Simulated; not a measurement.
A starting guess for SiNi:

```
CELL_PARAMETERS angstrom
      5.29992     0.00000     0.00000
      0.00000     3.21558     0.00000
      0.00000     0.00000     5.96888
ATOMIC_POSITIONS crystal
  Ni 0.50560 0.25000 0.69520
  Ni 0.00560 0.25000 0.80480
  Ni 0.49440 0.75000 0.30480
  Ni 0.99440 0.75000 0.19520
  Si 0.68790 0.25000 0.06960
  Si 0.18790 0.25000 0.43040
  Si 0.31210 0.75000 0.93040
  Si 0.81210 0.75000 0.56960
```
Starting moments (μB, in the order of the atoms Ni Ni Ni Ni Si Si Si Si): 2.0 2.0 2.0 2.0 0.0 0.0 0.0 0.0.

What pressure and largest force component does plane-wave PAW r²SCAN find here?

-10.1 GPa and 0.21 eV/Å.

Cell and atoms are relaxed under the start's symmetry. What changes?

The volume shrinks by 6.5 % and the energy changes by -47 meV/atom; space group Pnma. Structure at the end of this first relaxation, on a coarse k-mesh:
```
CELL_PARAMETERS angstrom
      5.08321     0.00000     0.00000
      0.00000     3.36378     0.00000
      0.00000     0.00000     5.56411
ATOMIC_POSITIONS crystal
  Ni 0.50786 0.25000 0.68916
  Ni 0.00786 0.25000 0.81084
  Ni 0.49214 0.75000 0.31084
  Ni 0.99214 0.75000 0.18916
  Si 0.67856 0.25000 0.08443
  Si 0.17856 0.25000 0.41557
  Si 0.32144 0.75000 0.91557
  Si 0.82144 0.75000 0.58443
```

The r²SCAN relaxation kept the symmetry of its start. The workflow began spin-polarised and lost its moments.

Potentials: the later of the program's two PAW sets.
